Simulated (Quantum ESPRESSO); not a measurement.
```
Li2ZrN2
1.0
    3.27831     0.00000     0.00000
   -1.63916     2.83910     0.00000
    0.00000     0.00000     5.43381
Li Zr N
2 1 2
Direct
  0.66667   0.33333   0.38357
  0.33333   0.66667   0.61643
  0.00000   0.00000   0.00000
  0.66667   0.33333   0.77690
  0.33333   0.66667   0.22310
```
Geometry: a computed entry of the Materials Project; it was not checked against measured cells. It is Li2ZrN2 in P-3m1; whether this form has been observed was not checked. Stability against distortions was not tested. The run has no spin polarisation.

A lattice sum over point charges, one formal value an element (Li +1, Zr +4, N -3), with no Sternheimer factor, costs far less than a self-consistent run. Taken along the main axis of each site's self-consistent tensor, it gives:

```csv
site,"V along that axis, point charges (a.u.)"
Zr (atom 3),-0.011
"N (atoms 4, 5)",-0.013
```

**Question.** How do the values of a PBE PAW density (pw.x of a modified build of Quantum ESPRESSO, JTH datasets) with the all-electron reconstruction of Petrilli and co-workers compare?

**Answer.** 
```csv
site,"Vzz, PAW (a.u.)",PAW over point charges
Zr,0.222,-20
N,0.047,-3.7
```
Along that axis the sign differs on Zr, N.  Cores are frozen. Against all-electron runs on small test molecules, this scheme's |Vzz| missed by under 1 % on N. Zr had no test against all-electron runs.
